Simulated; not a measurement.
Input file for the unnamed code:

Unnamed-code input:
```yaml
crystal:
  lattice:
    - [-2.51, 2.51, 2.51]
    - [2.51, -2.51, 2.51]
    - [2.51, 2.51, -2.51]
  atoms:
    - { symbol: Ba, position: [0.0, 0.0, 0.0] }
kpoints:
  mp_grid: { grid: [9, 9, 9] }
basis: { xc_grid: 2 }
hamiltonian:
  xc: pbesol
  pseudopotentials: { kind: paw }
scf:
  occupations: { method: gaussian, width: 0.1 }
relax:
  f_tol: 0.02
  max_steps: 150
  cell: {}
output: { eigenvalues: true }
```

Output (shortened):

```
Relaxation: its limit of steps is 150 (relax.max_steps)
Pseudopotentials: kind: paw
Pseudopotential: Ba, paw, valence charge 10
Functional definition: PBEsol
Crystal: 1 atoms, lattice volume = 63.253 Å³
Basis set: ecut = 420 eV, 1253 PW (Γ), exchange–correlation on 60×60×60 points (8 copies of the dense FFT grid, shifted against one another)
Bands: 9, of which v1, the nominal top of the filled ones, is band 5 counted from 1 (4 counted from 0)
Symmetry: 48 space group operations
Space group: Im-3m (ITA 229), of the structure as read, at distance tolerance 4.0e-5 Å
k-points: 35 of 729
PAW frozen core: Ba, regenerated for the run's functional, and the local potential with it
Initial wavefunctions: pseudopotential atomic-orbital guess
Eigensolver: davidson
Functional: x = pbesol(κ = 0.804, μ = 0.12345679012345678), c = pbesol(β = 0.046)
SCF iter   1: F=—  HF=-5862.600244 eV  |F-HF|=—  |Δ(HF+E_count)|=         —  Δρ=1.63e-3  dr2=1.54e-3  ethr=1.77e-3  ⟨swp⟩=7.5  Hψ=3087  notcnv=0
all-band conjugate gradients solve this SCF's bands
preconditioner: auto → none
SCF iter   2: F=—  HF=-5862.600294 eV  |F-HF|=—  |Δ(HF+E_count)|=   5.01e-5  Δρ=8.30e-4  dr2=3.25e-4  ethr=1.54e-5  ⟨swp⟩=2.6  Hψ=755  notcnv=0
SCF iter   3: F=—  HF=-5862.600359 eV  |F-HF|=—  |Δ(HF+E_count)|=   6.51e-5  Δρ=4.76e-5  dr2=1.73e-6  ethr=3.25e-6  ⟨swp⟩=2.0  Hψ=354  notcnv=0
SCF iter   4: F=—  HF=-5862.600361 eV  |F-HF|=—  |Δ(HF+E_count)|=   1.63e-6  Δρ=1.27e-5  dr2=8.37e-8  ethr=1.73e-8  ⟨swp⟩=2.1  Hψ=473  notcnv=0
iter 5 did not close the SCF: its close was put off for the readings that it lacked (scf_convergence_deferred on its scf_iter line)
SCF iter   5: F=-5862.600361 eV  HF=-5862.600361 eV  |F-HF|=3.49e-10  |Δ(HF+E_count)|=   6.60e-8  Δρ=1.68e-6  dr2=1.38e-9  ethr=8.37e-10  ⟨swp⟩=2.3  Hψ=489  notcnv=0
SCF iter   6: F=-5862.600361 eV  HF=-5862.600361 eV  |F-HF|=1.18e-11  |Δ(HF+E_count)|=  6.38e-10  Δρ=2.40e-7  dr2=3.69e-11  ethr=1.38e-11  ⟨swp⟩=1.9  Hψ=1006  notcnv=0
SCF 1 converged in 6 iterations: F = -5862.600361 eV  dr2 = 3.69e-11
relax step   1: F+E_penalty+E_count = -5862.60036090 eV  Δ(F+E_penalty+E_count) = +0.000e0 eV  max|allowed force component| = 0.000e0 eV/Å  Δτ_max = 0.0000 Å  P = -0.672 GPa  Ω = 63.253 Å³  (6 SCF iters, dr2 threshold 1.00e-7 eV, accepted)
density extrapolation: transplant  |δρ|_rms = 4.447e-3 e/Å³  SAD shift = 5.209e-3 e/Å³
Crystal: 1 atoms, lattice volume = 62.044 Å³
Basis set: ecut = 420 eV, 1205 PW (Γ), exchange–correlation on 60×60×60 points (8 copies of the dense FFT grid, shifted against one another)
Initial density: handed on by an earlier stage of this run
Initial wavefunctions: those handed on with the density
iter 1 solved again at ethr=3.60e-7 eV; its pass at ethr=3.10e-3 eV (dr2=3.60e-5 eV) is discarded
SCF iter   1: F=—  HF=-5862.604904 eV  |F-HF|=—  |Δ(HF+E_count)|=         —  Δρ=2.64e-4  dr2=4.31e-5  ethr=3.60e-7  ⟨swp⟩=3.3  Hψ=3457  notcnv=0
preconditioner: auto → Kerker (q_TF=auto, 2.013 Å⁻¹)
SCF iter   2: F=—  HF=-5862.604901 eV  |F-HF|=—  |Δ(HF+E_count)|=   2.86e-6  Δρ=1.52e-4  dr2=1.49e-5  ethr=3.60e-7  ⟨swp⟩=1.0  Hψ=317  notcnv=0
SCF iter   3: F=-5862.604901 eV  HF=-5862.604901 eV  |F-HF|=7.46e-8  |Δ(HF+E_count)|=   5.21e-7  Δρ=1.44e-5  dr2=9.50e-8  ethr=1.00e-9  ⟨swp⟩=5.7  Hψ=2322  notcnv=0
SCF 2 converged in 3 iterations: F = -5862.604901 eV  dr2 = 9.50e-8
relax step   2: F+E_penalty+E_count = -5862.60490099 eV  Δ(F+E_penalty+E_count) = -4.540e-3 eV  max|allowed force component| = 0.000e0 eV/Å  Δτ_max = 0.0000 Å  P = -0.528 GPa  Ω = 62.044 Å³  energy of the carried Pulay correction = +6.852e-6 eV  (3 SCF iters, dr2 threshold 1.00e-7 eV, accepted)
density extrapolation: transplant  |δρ|_rms = 4.552e-3 e/Å³  SAD shift = 1.866e-2 e/Å³
Crystal: 1 atoms, lattice volume = 58.001 Å³
Basis set: ecut = 420 eV, 1157 PW (Γ), exchange–correlation on 60×60×60 points (8 copies of the dense FFT grid, shifted against one another)
iter 1 solved again at ethr=6.18e-6 eV; its pass at ethr=3.10e-3 eV (dr2=6.18e-4 eV) is discarded
SCF iter   1: F=—  HF=-5862.611569 eV  |F-HF|=—  |Δ(HF+E_count)|=         —  Δρ=1.03e-3  dr2=6.49e-4  ethr=6.18e-6  ⟨swp⟩=2.1  Hψ=3565  notcnv=0
preconditioner: auto → Kerker (q_TF=auto, 2.035 Å⁻¹)
SCF iter   2: F=—  HF=-5862.611500 eV  |F-HF|=—  |Δ(HF+E_count)|=   6.93e-5  Δρ=6.04e-4  dr2=2.40e-4  ethr=6.18e-6  ⟨swp⟩=1.0  Hψ=315  notcnv=0
SCF iter   3: F=—  HF=-5862.611470 eV  |F-HF|=—  |Δ(HF+E_count)|=   2.99e-5  Δρ=7.96e-5  dr2=2.26e-6  ethr=2.40e-6  ⟨swp⟩=2.3  Hψ=476  notcnv=0
SCF iter   4: F=—  HF=-5862.611470 eV  |F-HF|=—  |Δ(HF+E_count)|=   4.53e-7  Δρ=2.68e-5  dr2=6.10e-7  ethr=2.26e-8  ⟨swp⟩=2.0  Hψ=481  notcnv=0
SCF iter   5: F=-5862.611470 eV  HF=-5862.611470 eV  |F-HF|=3.52e-9  |Δ(HF+E_count)|=   1.57e-7  Δρ=5.44e-6  dr2=3.30e-8  ethr=1.00e-9  ⟨swp⟩=4.7  Hψ=2105  notcnv=0
SCF 3 converged in 5 iterations: F = -5862.611470 eV  dr2 = 3.30e-8
relax step   3: F+E_penalty+E_count = -5862.61146999 eV  Δ(F+E_penalty+E_count) = -6.569e-3 eV  max|allowed force component| = 0.000e0 eV/Å  Δτ_max = 0.0000 Å  P = +0.028 GPa  Ω = 58.001 Å³  energy of the carried Pulay correction = +3.077e-5 eV  (5 SCF iters, dr2 threshold 1.00e-7 eV, accepted)
Crystal: 1 atoms, lattice volume = 58.001 Å³
Initial wavefunctions: pseudopotential atomic-orbital guess (no wavefunctions were taken with the density)
iter 1 solved again at ethr=2.28e-8 eV; its pass at ethr=3.10e-3 eV (dr2=2.28e-6 eV) is discarded
SCF iter   1: F=—  HF=-5862.611445 eV  |F-HF|=—  |Δ(HF+E_count)|=         —  Δρ=1.20e-5  dr2=3.88e-8  ethr=2.28e-8  ⟨swp⟩=3.1  Hψ=4111  notcnv=0
preconditioner: auto → Kerker (q_TF=auto, 2.035 Å⁻¹)
SCF iter   2: F=—  HF=-5862.611445 eV  |F-HF|=—  |Δ(HF+E_count)|=   3.61e-7  Δρ=6.81e-6  dr2=1.87e-8  ethr=3.88e-10  ⟨swp⟩=1.5  Hψ=354  notcnv=0
SCF iter   3: F=—  HF=-5862.611445 eV  |F-HF|=—  |Δ(HF+E_count)|=   6.31e-9  Δρ=1.54e-6  dr2=4.36e-10  ethr=1.87e-10  ⟨swp⟩=2.2  Hψ=495  notcnv=0
SCF iter   4: F=-5862.611445 eV  HF=-5862.611445 eV  |F-HF|=9.09e-13  |Δ(HF+E_count)|=  3.63e-10  Δρ=9.60e-8  dr2=9.22e-12  ethr=1.00e-12  ⟨swp⟩=5.3  Hψ=1763  notcnv=0
SCF 4 converged in 4 iterations: F = -5862.611445 eV  dr2 = 9.22e-12
relax step   4: F+E_penalty+E_count = -5862.61144462 eV  Δ(F+E_penalty+E_count) = +2.537e-5 eV  max|allowed force component| = 0.000e0 eV/Å  Δτ_max = 0.0000 Å  P = +0.028 GPa  Ω = 58.001 Å³  stress off target by 2.78e-2 GPa  SCF on the basis re-selected at this cell (its energy is not comparable with the rows above)  (4 SCF iters)
basis re-selected at this cell: Δ(F+E_penalty+E_count) = +2.537e-5 eV, ΔP =  0.000 GPa vs the last step
SCF converged after 4 iterations
Stability not checked (too_few_readings)
Free energy (F): -5862.611445 eV
Harris-Foulkes:  -5862.611445 eV  (|F-HF|=9.09e-13)
Internal energy: -5862.604109 eV  (E = F + TS)
E sigma→0 (E₀):  -5862.607777 eV
Entropy (-TS):   -0.007335 eV (-7.335 meV/atom)
Fermi energy:    6.370984 eV
--- Per-component energies (eV) ---
  E_band       = -78.257420
  E_kinetic    = 166.931167
  E_local      = -357.160583  (includes V_loc(G=0)·N_el)
  E_nonlocal   = 58.554021
  E_hartree    = 112.021755
  E_xc         = -165.334215
  E_vxc        = -133.624513  (∫ρ·V_xc dr)
  E_paw        = -5140.519020  (= ΣΔE_a)
  E_vpaw       = -37.001067  (= ΣTr[D̂ρ^β])
  E_aug_tail   = -0.000002  (compensation charges beyond the density's cutoff)
  E_ewald      = -537.248665
  E_core_change = 0.151433  (= ΣΔE_core)
  E_smearing   = -0.007335  (= −TS)
  E_closure    = 0.000000  (closes the sum)
  Σ components = -5862.611445   (vs F -5862.611445, Δ=0.00e0)
  [band-id]    e_kinetic+e_local+e_nonlocal+2·e_hartree+e_vxc+e_vpaw+e_augmentation_tail = -78.257467   (vs E_band -78.257420, Δ=-4.73e-5)
--- Forces (eV/Å), atoms counted from 1 ---
  atom   1  Ba     0.00000000     0.00000000     0.00000000
  max |Σ_I F_I| component: 0.0 eV/Å
--- Stress (GPa, compression-positive) ---
        0.027803       0.000000       0.000000
        0.000000       0.027803       0.000000
        0.000000       0.000000       0.027803
  P = ⅓ Tr σ = 0.0278 GPa (0.278 kbar)
  The stress holds the Pulay correction. Without it, at fixed plane waves, as pw.x and ABINIT print it: P = 0.0268 GPa
  The stress includes an estimate of the error left by incomplete SCF convergence (largest component 0.0001 GPa).
--- Band table (eV; the first three rows and the last of 35) ---
  k-point 0: bands = ["-22.3544", "-7.2255", "-7.2255", "-7.2255", "3.5644", "8.2736", "8.2736", "8.2736", "9.8243"]
  k-point 1: bands = ["-22.3472", "-7.3024", "-7.2487", "-7.2261", "3.8169", "8.0604", "8.1286", "8.5176", "9.4819"]
  k-point 2: bands = ["-22.3288", "-7.4892", "-7.3065", "-7.2277", "4.4664", "7.6354", "7.6494", "9.2227", "9.4571"]
  k-point 34: bands = ["-22.2492", "-7.6422", "-7.6280", "-7.6280", "5.7767", "5.8026", "10.1326", "10.1326", "10.4199"]
  band table: 9 of 9 bands, residual norms ≤ 1.0e-3 eV
--- Relaxed structure (3 steps of the walk, 3 accepted, 1 SCFs on fresh bases) ---
  F+E_penalty+E_count = -5862.61144462 eV   max|allowed force component| = 0.000e0 eV/Å   (the final SCF, on the basis selected at the relaxed cell)
to start a new deck from the relaxed geometry:
  cell:  # Å, volume = 58.0015 Å³
    - [-2.438520319570102, 2.438520319570102, 2.438520319570102]
    - [2.438520319570102, -2.438520319570102, 2.438520319570102]
    - [2.438520319570102, 2.438520319570102, -2.438520319570102]
  atoms:
    - { symbol: Ba, position: [0.0, 0.0, 0.0] }
```

Cost: very roughly 10 core-seconds on shared cores.

Symmetry was held in the PBEsol relaxation. Spin–orbit coupling is left out wherever it is not named.

Potentials: the later of the program's two PAW sets.

The unnamed code is a plane-wave DFT program.
